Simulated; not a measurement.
# Relaxation of GaSbP2

Theory: DFT r2SCAN, scalar-relativistic, plane waves, PAW. Settings: 500 eV cutoff, 12×12×12 k-mesh, Gaussian smearing of 0.10 eV, no spin polarisation.

What was changed in InGaP2: In → Sb on all its sites, cell and atoms relaxed.

Command:

```bash
dft run input.yaml --threads 1 --pin off --max-ram 2560MiB --backend cpu --events-out ev --progress --plain --runs-dir out
```

Input:

```yaml
crystal:
  lattice:
    - [1.916458758, 1.1064679798, 8.4310184161]
    - [-1.916458758, 1.1064679798, 8.4310184161]
    - [0.0, -2.2129359597, 8.4310184161]
  atoms:
    - { symbol: Sb, position: [0.4928750303, 0.4928750303, 0.4928750303] }
    - { symbol: Ga, position: [0.0048220879, 0.0048220879, 0.0048220879] }
    - { symbol: P, position: [0.1052841837, 0.1052841837, 0.1052841837] }
    - { symbol: P, position: [0.6470176982, 0.6470176982, 0.6470176982] }
basis:
  ecutwfc: 500
kpoints:
  mp_grid: { grid: [12, 12, 12] }
hamiltonian:
  xc: r2scan
scf:
  occupations: { method: gaussian, width: 0.1 }
output:
  forces: true
  stress: true
  eigenvalues: true
  write_density: true
  write_potential: true
  elf: true
  volumetric_format: npy
relax:
  adjacent_minimum: "off"
  f_tol: 0.01
  max_steps: 60
  cell: { stress_tol: 0.1 }
```

F is the free energy. Steps run on the plane waves of an earlier cell, but the last one, and at times one on the way, on a freshly chosen basis, so a repeated geometry can differ a little in energy.

Steps:

| step | F − F(1) (eV) | largest force component (eV/Å) | V (Å³/atom) | P (GPa) |
| --- | --- | --- | --- | --- |
| 1 | 0.0000 | 0.032 | 26.817 | -0.08 |
| 2 | 0.0000 | 0.074 | 26.765 | -0.06 |
| 3 | -0.0002 | 0.010 | 26.795 | -0.04 |
| 4 | -0.0003 | 0.012 | 26.802 | -0.01 |
| 5 | -0.0003 | 0.010 | 26.805 | 0.00 |
| 6 | -0.0002 | 0.010 | 26.805 | 0.00 |

Relaxed structure:

```cif
data_structure
_symmetry_space_group_name_H-M 'P 1'
_symmetry_Int_Tables_number 1
_cell_length_a 8.7321
_cell_length_b 8.7321
_cell_length_c 8.7321
_cell_angle_alpha 25.325
_cell_angle_beta 25.325
_cell_angle_gamma 25.325
_cell_volume 107.22
loop_
_atom_site_label
_atom_site_type_symbol
_atom_site_fract_x
_atom_site_fract_y
_atom_site_fract_z
_atom_site_occupancy
Sb1 Sb 0.49293 0.49293 0.49293 1
Ga1 Ga 0.00474 0.00474 0.00474 1
P1 P 0.10524 0.10524 0.10524 1
P2 P 0.64709 0.64709 0.64709 1
```

The structure is trigonal, space group R3m (No. 160). The conventional cell has a = 3.828 Å, b = 3.828 Å, c = 25.343 Å, α = 90.00°, β = 90.00°, γ = 120.00°. Sb (site symmetry 3m) is surrounded by 3 P at 2.60 Å. Ga (site symmetry 3m) has 4 P at 2.29 to 2.55 Å as nearest neighbours. P (site symmetry 3m) has 1 Ga at 2.55 Å and 3 Sb at 2.60 Å as nearest neighbours. Around P (site symmetry 3m) lie 3 Ga at 2.29 Å.

The run converged. Time: 16 min on 1 thread of Arm Neoverse V1 (shared host), peak memory 0.93 GiB.